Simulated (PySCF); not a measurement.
**CH6Hf (SMILES [CH3][HfH3]): properties at several levels of theory**

```json
[
 {"quantity": "dipole moment", "value": "0.93 D", "level": "CAM-B3LYP/def2-TZVPD, PySCF", "conditions": "[1]"},
 {"quantity": "dipole moment", "value": "1.05 D", "level": "PBE/def2-TZVPD, PySCF", "conditions": "[1]"},
 {"quantity": "highest occupied level", "value": "-9.48 eV", "level": "CAM-B3LYP/def2-TZVPD, PySCF", "conditions": "[1]"},
 {"quantity": "highest occupied level", "value": "-6.79 eV", "level": "PBE/def2-TZVPD, PySCF", "conditions": "[1]"},
 {"quantity": "mean static polarisability", "value": "61.8 bohr³", "level": "CAM-B3LYP/def2-TZVPD, PySCF", "conditions": "[1]"},
 {"quantity": "mean static polarisability", "value": "66.1 bohr³", "level": "PBE/def2-TZVPD, PySCF", "conditions": "[1]"},
 {"quantity": "orbital gap", "value": "8.91 eV", "level": "CAM-B3LYP/def2-TZVPD, PySCF", "conditions": "[1]"},
 {"quantity": "orbital gap", "value": "4.22 eV", "level": "PBE/def2-TZVPD, PySCF", "conditions": "[1]"}
]
```

[1] gas phase, eclipsed C3v conformer (not shown to be the minimum for rotation about the Hf–C bond), geometry r2SCAN-D4/def2-TZVP.

Each value carries the errors of the level beside it; levels differ from row to row.
